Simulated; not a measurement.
PaCu in the CsCl-type structure

Level of theory: DFT, PBEsol, scalar-relativistic, collinear spin; plane waves to 420 eV with PAW datasets, Γ-centred 10×10×10 mesh, 0.05 eV Gaussian smearing; PAW files: the program's generated set soft_2.

```
Pa Cu
1.0
     3.35376    0.00000    0.00000
     0.00000    3.35376    0.00000
     0.00000    0.00000    3.35376
Pa Cu
1 1
Direct
  0.00000 0.00000 0.00000
  0.50000 0.50000 0.50000
```

The structure was built from a prototype; whether the compound forms in it isn't claimed.

Magnetic state: ferromagnetic, site spin moments Pa 0.16 μB.

Cell and atoms are those of this level's equilibrium.

The cell has space group Pm-3m (read at 0.01 Å). In it the stress is -0.02, -0.02, -0.02, 0.00, 0.00, 0.00 GPa and the largest force component 0.000 eV/Å. Each change below starts from this cell, without further relaxation. Stress is in GPa, positive in compression, in the order xx, yy, zz, yz, xz, xy; energies are counted from the cell above and are free energies with the smearing's entropy, which match forces and stress in a metal.

What happens when atom 2 (Cu) is moved by 0.08 Å along x?

The energy changes by 8.7 meV per cell, and the force on it along the shift is -0.220 eV/Å (−F/u = 2.76 eV/Å²). Stress: 0.24, 0.15, 0.15, 0.00, 0.00, 0.00.
```
atom  Fx (eV/Å)     Fy     Fz
 Pa1      0.220  0.000  0.000
 Cu2     -0.220  0.000  0.000
```
In a harmonic crystal the energy would rise by −½F·u = ½ × 2.76 × 0.08² eV = 8.8 meV, which matches.

What stress follows from an engineering strain of 2 % in yy, atoms carried along?

-2.54, -1.74, -2.54, 0.00, 0.00, 0.00 GPa; the energy changes by 4.3 meV per cell.
The stress across the strain changes more than along it (C12 over C11 with clamped atoms), which a stable cubic crystal can't show: the cell is unstable or the mesh too coarse.
The change of the stress over the strain gives a clamped-atom stiffness of about 86 GPa for this component, a secant value that lies under the elastic constant in tension and over it in compression, by several per cent for each per cent of strain.
In a harmonic crystal the energy would rise by V(½Cε² − σ₀ε), with σ₀ the stress of the unstrained cell, = 4.1 meV, close to the run's value; the rest has the sign of the anharmonic part, which a secant stiffness overstates.

These numbers lack spin–orbit coupling. The run wasn't fully tested for a lower electronic state. Site moments are of spin, integrated over atomic spheres.

Run times: 3 timed runs behind this (inputs of 2 atoms) took 3.2 to 6.7 s of wall time each, on 4 threads (processor not recorded). The program was a development build.
